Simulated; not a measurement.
Problem. Ta5Si3 in space group I4/mcm (No. 140; Si on 4a, Ta on 16l, Si on 8h, Ta on 4c) is relaxed with DFT-LDA with PAW potentials. What lattice parameters of the conventional cell result?

Solution. a = 6.463 Å, c = 11.729 Å.

Problem. Give the free coordinates with the occupied sites.

Solution. In one choice of origin and axes:

```json
[
 {"atom": "Si", "site": "4a", "symmetry": "422", "x": "0.0000", "y": "0.0000", "z": "0.2500"},
 {"atom": "Ta", "site": "16l", "symmetry": "..m", "x": "0.3353", "y": "0.1647", "z": "0.1503"},
 {"atom": "Si", "site": "8h", "symmetry": "m.2m", "x": "0.1302", "y": "0.3698", "z": "0.0000"},
 {"atom": "Ta", "site": "4c", "symmetry": "4/m..", "x": "0.0000", "y": "0.0000", "z": "0.0000"}
]
```

Problem. Is it a metal or does it have a gap at this level?

Solution. No gap at this level.

The workflow started from an entry of the Crystallography Open Database (COD). Whether it is the stable phase at ambient conditions was not checked. The cell was relaxed with LDA under the symmetry of its start; its stability against distortions is not shown here. The run is not spin-polarised. Spin–orbit coupling is left out wherever it is not named.

Potentials: the later of the program's two PAW sets.
